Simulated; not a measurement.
SiS2 (Ibam), relaxed with PBE (plane waves, PAW): a = 6.3900 Å, b = 11.1263 Å, c = 5.5920 Å, α = 90.00°, β = 90.00°, γ = 90.00°.

| Property | Result |
|---|---|
| gap (eV) | 3.09 |
| ΔH_f (eV/atom) | -0.68 |
| B₀ by P(V) fit (GPa) | 1.1 |
| electron conductivity mass (mₑ) | 1.1 |

**Question.** The same phase is relaxed and computed with r²SCAN+D4 in the same code. What are the cell and these values now?

**Answer.** a = 5.542 Å, b = 9.648 Å, c = 5.523 Å, α = β = γ = 90.00°.

gap (eV): 3.16
ΔH_f (eV/atom): -0.75
B₀ by P(V) fit (GPa): 11.1
electron conductivity mass (mₑ): 0.87

Relaxed far from the usual cell of the phase: SiS2, Ibam (S on 8j, Si on 4a) with PBE. Weakly bound layers, chains or molecules computed without a dispersion correction, so cells and soft constants are ill determined: SiS2, Ibam (S on 8j, Si on 4a) with PBE. All cells were relaxed under the symmetry of their starts (and spin orders); stability against distortions was not tested throughout.

Potentials: the later of the program's two PAW sets.

The program is a plane-wave DFT code.

Formation energies count from the lowest solids of the elements computed at the same level, not from gases.
